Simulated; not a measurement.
Structure search for FeIrO

All numbers below come from DFT PBE, scalar-relativistic, plane waves, PAW. All cells share a 420 eV cutoff and Γ-centred k meshes spaced at most about 0.3 Å⁻¹ (about 0.25 or finer for metals, 2π included). Spin is collinear in cells that carry moments; the others ran without spin or lost their moments.

Energies over the elements count from the elements' standard structures at the same level (O₂ as a molecule), with no fitted energy shifts.

All energies are static (0 K, no zero-point motion). The comparison covers the computed candidates alone. These runs have no spin–orbit coupling, which can matter for Ir. In P-6m2 an odd number of electrons in the primitive cell allows no gap without spin; a larger cell or a magnetic state could open one. No Hubbard U is applied to the 3d shell of Fe. Another magnetic order may lie lower.

Invented guesses were relaxed alike, and ends that match in structure, energy and magnetic state were merged. ΔE counts from the first row. Coordination counts O atoms around Fe and Ir (those within 1.25 times the shortest such distance or 1.15 times the sum of covalent radii, 1.27 where that leaves under three; the shortest distance is added where it exceeds 1.18 times the sum of covalent radii). The ends were matched against large subsets of the Crystallography Open Database and the Materials Project, so a missing match doesn't prove that a structure is unreported.

| # | reached from | type and space group | atoms | Å³/atom | coordination | ΔE (meV/atom) | gap on mesh (eV) | moments | in databases |
| --- | --- | --- | --- | --- | --- | --- | --- | --- | --- |
| 1 | random cell | P4/mmm (No. 123) | 3 | 14.2 | Fe 2, Ir 8 from 3.0 Å | 0 | 0.00 | parallel, 1.5 μB | no match |
| 2 | KPtN type (P4_2/mmc) | P4_2/mmc (No. 131) | 6 | 11.9 | Fe 2, Ir 4 | 206 | 0.00 | none | no match |
| 3 | TmCuGe type (P-6m2) | P-6m2 (No. 187) | 3 | 11.9 | Fe 6 from 2.6 Å, Ir 6 from 2.6 Å | 541 | 0.00 | none | no match |

The lowest: Space group P4/mmm (No. 123), tetragonal, a = 3.534 Å, c = 3.404 Å. Fe has 2 O at 1.70 Å and 4 Ir at 2.50 Å; around Ir lie 4 Fe at 2.50 Å; around O lie 2 Fe at 1.70 Å. Its energy over the elements is +0.48 eV/atom. It can't be a ground state, since the elements alone are lower. An observed structure of this formula, if there is one, may be missing.

```
Fe Ir O
1.0
     3.53355    0.00000    0.00000
     0.00000    3.53355    0.00000
     0.00000    0.00000    3.40395
Fe Ir O
1 1 1
Direct
  0.00000 0.00000 0.00000
  0.50000 0.50000 0.00000
  0.00000 0.00000 0.50000
```

The second: Space group P4_2/mmc (No. 131), tetragonal, a = 3.527 Å, c = 5.759 Å. Fe is surrounded by 2 O at 1.76 Å, 2 Fe at 2.88 Å and 8 Ir at 2.88 Å; around Ir lie 4 O at 2.28 Å, 2 Ir at 2.88 Å and 8 Fe at 2.88 Å; around O lie 2 Fe at 1.76 Å and 4 Ir at 2.28 Å. Counting O atoms around Fe and Ir, the first has Fe 2, Ir 8 from 3.0 Å and the second has Fe 2, Ir 4. Cells relaxed within their symmetry can be saddle points. Some structure types and database cells were kept out of the candidates from the start, so a known form may be missing.
